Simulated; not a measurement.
Input file for the program:

Input:
```yaml
crystal:
  lattice:
    - [11.5164512304, 0.0, 0.0]
    - [0.0, 4.1638070666, 0.0]
    - [0.0, 0.0, 4.3989362203]
  atoms:
    - { symbol: Sn, position: [0.6174670615, 0.75, 0.4034677606] }
    - { symbol: Sn, position: [0.3825329385, 0.25, 0.5965322394] }
    - { symbol: Sn, position: [0.8825329385, 0.25, 0.9034677606] }
    - { symbol: Sn, position: [0.1174670615, 0.75, 0.0965322394] }
    - { symbol: Se, position: [0.144020609, 0.25, 0.5205304503] }
    - { symbol: Se, position: [0.855979391, 0.75, 0.4794695497] }
    - { symbol: Se, position: [0.355979391, 0.75, 0.0205304503] }
    - { symbol: Se, position: [0.644020609, 0.25, 0.9794695497] }
kpoints:
  mp_grid: { grid: [3, 7, 6] }
basis: { xc_grid: 2 }
hamiltonian:
  xc: pbe
  dispersion: d3bj
  pseudopotentials: { kind: paw }
scf:
  occupations: { method: gaussian, width: 0.01 }
relax:
  f_tol: 0.01
  max_steps: 60
  cell: { stress_tol: 0.008 }
output: { eigenvalues: true }
```

Output (shortened):

```
Pseudopotential: Sn, paw, valence charge 14
Pseudopotential: Se, paw, valence charge 16
Functional definition: PBE
Crystal: 8 atoms, lattice volume = 210.939 Å³
Basis set: ecut = 420 eV, 4101 PW (Γ), exchange–correlation on 160×60×60 points (8 copies of the dense FFT grid, shifted against one another)
Bands: 72, of which v1, the nominal top of the filled ones, is band 60 counted from 1 (59 counted from 0)
Symmetry: 8 space group operations
Space group: Pnma (ITA 62), of the structure as read, at distance tolerance 6.0e-5 Å
k-points: 32 of 126
SCF 1 converged in 6 iterations: F = -45979.514149 eV  dr2 = 7.72e-8
relax step   1: F+E_penalty+E_count = -45979.51414871 eV  Δ(F+E_penalty+E_count) = +0.000e0 eV  max|allowed force component| = 2.790e-2 eV/Å  Δτ_max = 0.0000 Å  P = -0.040 GPa  Ω = 210.939 Å³  (6 SCF iters, dr2 threshold 1.00e-7 eV, accepted)
Crystal: 8 atoms, lattice volume = 210.064 Å³
Basis set: ecut = 420 eV, 4089 PW (Γ), exchange–correlation on 160×60×60 points (8 copies of the dense FFT grid, shifted against one another)
SCF 2 converged in 6 iterations: F = -45979.515417 eV  dr2 = 2.11e-8
relax step   2: F+E_penalty+E_count = -45979.51541676 eV  Δ(F+E_penalty+E_count) = -1.268e-3 eV  max|allowed force component| = 1.762e-2 eV/Å  Δτ_max = 0.0290 Å  P = +0.059 GPa  Ω = 210.064 Å³  energy of the carried Pulay correction = +1.500e-4 eV  (6 SCF …
Crystal: 8 atoms, lattice volume = 210.398 Å³
Basis set: ecut = 420 eV, 4093 PW (Γ), exchange–correlation on 160×60×60 points (8 copies of the dense FFT grid, shifted against one another)
SCF 3 converged in 6 iterations: F = -45979.515924 eV  dr2 = 1.51e-9
relax step   3: F+E_penalty+E_count = -45979.51592409 eV  Δ(F+E_penalty+E_count) = -5.073e-4 eV  max|allowed force component| = 1.066e-2 eV/Å  Δτ_max = 0.0089 Å  P = +0.000 GPa  Ω = 210.398 Å³  energy of the carried Pulay correction = +9.269e-5 eV  (6 SCF …
Crystal: 8 atoms, lattice volume = 210.557 Å³
Basis set: ecut = 420 eV, 4069 PW (Γ), exchange–correlation on 160×60×60 points (8 copies of the dense FFT grid, shifted against one another)
SCF 4 converged in 6 iterations: F = -45979.515148 eV  dr2 = 5.05e-9
relax step   4: F+E_penalty+E_count = -45979.51514750 eV  Δ(F+E_penalty+E_count) = +7.766e-4 eV  max|allowed force component| = 2.441e-2 eV/Å  Δτ_max = 0.0199 Å  P = -0.128 GPa  Ω = 210.557 Å³  energy of the carried Pulay correction = +6.531e-5 eV  (6 SCF …
Crystal: 8 atoms, lattice volume = 210.198 Å³
Basis set: ecut = 420 eV, 4081 PW (Γ), exchange–correlation on 160×60×60 points (8 copies of the dense FFT grid, shifted against one another)
SCF 5 converged in 9 iterations: F = -45979.516309 eV  dr2 = 6.10e-13
relax step   5: F+E_penalty+E_count = -45979.51630901 eV  Δ(F+E_penalty+E_count) = -3.849e-4 eV  max|allowed force component| = 4.562e-3 eV/Å  Δτ_max = 0.0104 Å  P = +0.011 GPa  Ω = 210.198 Å³  energy of the carried Pulay correction = +1.270e-4 eV  (9 SCF iters, accepted)
Crystal: 8 atoms, lattice volume = 210.144 Å³
SCF 6 converged in 6 iterations: F = -45979.516443 eV  dr2 = 8.72e-10
relax step   6: F+E_penalty+E_count = -45979.51644319 eV  Δ(F+E_penalty+E_count) = -1.342e-4 eV  max|allowed force component| = 1.895e-3 eV/Å  Δτ_max = 0.0096 Å  P = -0.004 GPa  Ω = 210.144 Å³  energy of the carried Pulay correction = +1.362e-4 eV  (6 SCF …
Crystal: 8 atoms, lattice volume = 210.073 Å³
Basis set: ecut = 420 eV, 4065 PW (Γ), exchange–correlation on 160×60×60 points (8 copies of the dense FFT grid, shifted against one another)
SCF 7 converged in 8 iterations: F = -45979.516458 eV  dr2 = 4.28e-13
relax step   7: F+E_penalty+E_count = -45979.51645765 eV  Δ(F+E_penalty+E_count) = -1.446e-5 eV  max|allowed force component| = 2.671e-3 eV/Å  Δτ_max = 0.0015 Å  P = +0.012 GPa  Ω = 210.073 Å³  energy of the carried Pulay correction = +1.484e-4 eV  (8 SCF iters, accepted)
Crystal: 8 atoms, lattice volume = 210.102 Å³
SCF 8 converged in 6 iterations: F = -45979.516458 eV  dr2 = 1.12e-11
relax step   8: F+E_penalty+E_count = -45979.51645801 eV  Δ(F+E_penalty+E_count) = -3.638e-7 eV  max|allowed force component| = 7.998e-5 eV/Å  Δτ_max = 0.0009 Å  P =  0.000 GPa  Ω = 210.102 Å³  energy of the carried Pulay correction = +1.434e-4 eV  (6 SCF …
Crystal: 8 atoms, lattice volume = 210.102 Å³
SCF 9 converged in 9 iterations: F = -45979.516323 eV  dr2 = 1.41e-16
relax step   9: F+E_penalty+E_count = -45979.51632278 eV  Δ(F+E_penalty+E_count) = +1.352e-4 eV  max|allowed force component| = 8.574e-5 eV/Å  Δτ_max = 0.0000 Å  P =  0.000 GPa  Ω = 210.102 Å³  stress off target by 1.22e-3 GPa  SCF on the basis re-selected at …
dispersion: the relaxed geometry stands within reach of a switch of an atom's C6, across which e_disp changes (each atom's share, over what another start of …
SCF converged after 9 iterations
Stability not checked: this state was not tested for a lower state beside it, because too few of the mixer's solves of this state at the end of the SCF gave a …
Free energy (F): -45979.516323 eV
Harris-Foulkes:  -45979.516323 eV  (|F-HF|=7.28e-12)
Internal energy: -45979.516323 eV  (E = F + TS)
E sigma→0 (E₀):  -45979.516323 eV
Fermi energy:    9.550069 eV
--- Per-component energies (eV) ---
  E_band       = -1852.871621
  E_kinetic    = 1217.166080
  E_local      = -13085.061194  (includes V_loc(G=0)·N_el)
  E_nonlocal   = -2513.903336
  E_hartree    = 6918.357748
  E_xc         = -1950.697023
  E_vxc        = -780.290884  (∫ρ·V_xc dr)
  E_paw        = -24179.578696  (= ΣΔE_a)
  E_vpaw       = -527.495443  (= ΣTr[D̂ρ^β])
  E_aug_tail   = -0.002339  (compensation charges beyond the density's cutoff)
  E_ewald      = -12382.850941
  E_disp       = -2.946621  (pairwise vdW)
  E_smearing   =  0.000000  (= −TS)
  E_closure    = 0.000000  (closes the sum)
  Σ components = -45979.516323   (vs F -45979.516323, Δ=0.00e0)
--- Forces (eV/Å), atoms counted from 1 ---
  atom   1  Sn    -0.00008574     0.00000000     0.00000477
  atom   2  Sn     0.00008574     0.00000000    -0.00000477
  atom   3  Sn     0.00008574     0.00000000     0.00000477
  atom   4  Sn    -0.00008574     0.00000000    -0.00000477
  atom   5  Se    -0.00006422     0.00000000    -0.00007268
  atom   6  Se     0.00006422     0.00000000     0.00007268
  atom   7  Se     0.00006422     0.00000000    -0.00007268
  atom   8  Se    -0.00006422     0.00000000     0.00007268
  max |Σ_I F_I| component: 0.00e0 eV/Å
--- Stress (GPa, compression-positive) ---
        0.000355       0.000000       0.000000
        0.000000       0.000327       0.000000
        0.000000       0.000000      -0.001222
  P = ⅓ Tr σ = -0.0002 GPa (-0.002 kbar)
--- Band table (eV; the first three rows and the last of 32) ---
  k-point 0: bands = ["-38.1358", "-38.1357", "-38.1357", "-38.1357", "-38.1342", "-38.1342", "-38.1341", "-38.1340", "-38.1185", "-38.1184", "-38.1184", "-38.1182", "-38.1164", "-38.1162", "-38.1162", "-38.1161", "-38.1111", "-38.1111", "-38.1109", …
  k-point 1: bands = ["-38.1358", "-38.1357", "-38.1357", "-38.1357", "-38.1342", "-38.1341", "-38.1341", "-38.1340", "-38.1185", "-38.1184", "-38.1184", "-38.1182", "-38.1164", "-38.1162", "-38.1162", "-38.1161", "-38.1111", "-38.1111", "-38.1109", …
  k-point 2: bands = ["-38.1358", "-38.1357", "-38.1357", "-38.1357", "-38.1341", "-38.1341", "-38.1341", "-38.1340", "-38.1184", "-38.1184", "-38.1183", "-38.1182", "-38.1163", "-38.1163", "-38.1162", "-38.1161", "-38.1111", "-38.1110", "-38.1110", …
  k-point 31: bands = ["-38.1358", "-38.1358", "-38.1358", "-38.1358", "-38.1340", "-38.1340", "-38.1340", "-38.1340", "-38.1183", "-38.1183", "-38.1183", "-38.1183", "-38.1163", "-38.1163", "-38.1162", "-38.1162", "-38.1110", "-38.1110", "-38.1110", …
--- Relaxed structure (8 steps of the walk, 7 accepted, 1 SCFs on fresh bases) ---
  F+E_penalty+E_count = -45979.51632278 eV   max|allowed force component| = 8.574e-5 eV/Å   (the final SCF, on the basis selected at the relaxed cell)
  cell:  # Å, volume = 210.1019 Å³
    - [11.51299223642954, 0.0, 0.0]
    - [0.0, 4.174321740079718, -8.445346020741603e-19]
    - [0.0, -8.922252618669592e-19, 4.371754884385807]
  atoms:
    - { symbol: Sn, position: [0.6186803835264056, 0.75, 0.4073736795866318] }
    - { symbol: Sn, position: [0.38131961647359436, 0.25, 0.5926263204133682] }
    - { symbol: Sn, position: [0.8813196164735941, 0.25, 0.9073736795866318] }
    - { symbol: Sn, position: [0.11868038352640571, 0.75, 0.09262632041336823] }
    - { symbol: Se, position: [0.14264521873817373, 0.25, 0.5227793100203221] }
    - { symbol: Se, position: [0.8573547812618262, 0.75, 0.4772206899796779] }
    - { symbol: Se, position: [0.3573547812618263, 0.75, 0.022779310020322074] }
    - { symbol: Se, position: [0.6426452187381737, 0.25, 0.9772206899796779] }
```

Cost: about 4 core-minutes (a rough figure) on shared cores.

Symmetry was held in the PBE+D3(BJ) relaxation. Scalar-relativistic: spin–orbit coupling is off unless named, which matters more the heavier the elements.

Potentials: the later of the program's two PAW sets.

The program is a plane-wave DFT code.
